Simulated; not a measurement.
Data:

CdInNO:
```cif
data_CdInNO
_chemical_formula_sum 'In1 Cd1 O1 N1'
_space_group_name_H-M_alt 'P 1'
_space_group_IT_number 1
_cell_length_a 3.60396
_cell_length_b 3.60396
_cell_length_c 5.84432
_cell_angle_alpha 90.000
_cell_angle_beta 90.000
_cell_angle_gamma 120.000
loop_
_space_group_symop_operation_xyz
  'x, y, z'
loop_
_atom_site_label
_atom_site_type_symbol
_atom_site_fract_x
_atom_site_fract_y
_atom_site_fract_z
_atom_site_occupancy
In1 In 0.33333 0.66667 0.50710 1
Cd1 Cd 0.66667 0.33333 0.99316 1
O1 O 0.33333 0.66667 0.13945 1
N1 N 0.66667 0.33333 0.61027 1
```

This is the PBE-relaxed structure.

Question: All from PBE (plane waves, PAW), unless another level is named. Predict the electronic character.

Answer: no gap, with almost no states at the Fermi level (zero-gap or semimetallic).

Question: Give the formation energy from the elements (no fitted shifts).

Answer: -0.45 eV/atom.

Space group P3m1. The start of the workflow was typed in or built on a structure type; neither database checked (COD, Materials Project) lists it. Whether it is the stable phase at ambient conditions was not checked. The cell was relaxed with PBE under the symmetry of its start; whether a distortion lowers the energy is not shown. The references are the lowest solids computed at this level, not always the standard phases (solids in place of the gases). Scalar-relativistic: spin–orbit coupling is off unless named, which matters more the heavier the elements.

Potentials: the earlier of the program's two PAW sets.
